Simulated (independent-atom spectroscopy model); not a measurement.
# X-ray reflectivity of W / SiC

Simulated: specular X-ray reflectivity by Parratt recursion with Névot-Croce roughness and Henke factors; no beam divergence or background; θ is the grazing angle of incidence, not 2θ. Photon energy 6930.3 eV; layers from the top.

```
layer  density (g/cm³)  thickness (nm)  roughness of its top (nm)
    W            16.76            7.51                        0.3
  SiC             3.21       substrate                       0.87
```

(θ (°), log₁₀ R): (0.100, -0.02), (0.150, -0.02), (0.200, -0.03), (0.250, -0.04), (0.300, -0.06), (0.350, -0.08), (0.400, -0.11), (0.450, -0.14), (0.500, -0.19), (0.550, -0.26), (0.600, -0.36), (0.650, -0.50), (0.700, -0.71), (0.750, -0.98), (0.800, -1.35), (0.850, -1.81), (0.900, -2.22), (0.950, -2.23), (1.000, -2.07), (1.050, -1.98), (1.100, -1.96), (1.150, -2.00), (1.200, -2.09), (1.250, -2.22), (1.300, -2.39), (1.350, -2.59), (1.400, -2.81), (1.450, -2.98), (1.500, -3.08), (1.550, -3.08), (1.600, -3.05), (1.650, -3.03), (1.700, -3.03), (1.750, -3.06), (1.800, -3.11), (1.850, -3.19), (1.900, -3.28), (1.950, -3.38), (2.000, -3.49), (2.050, -3.58), (2.100, -3.65), (2.150, -3.71), (2.200, -3.74), (2.250, -3.77), (2.300, -3.80), (2.350, -3.83), (2.400, -3.87), (2.450, -3.92), (2.500, -3.98), (2.550, -4.04)

The reflectivity stays below one half from 0.6° on. Away from its ends the grid shows 2 minima deeper than 0.02 in log₁₀ R, and log₁₀ R is -4.0 at 2.55°.
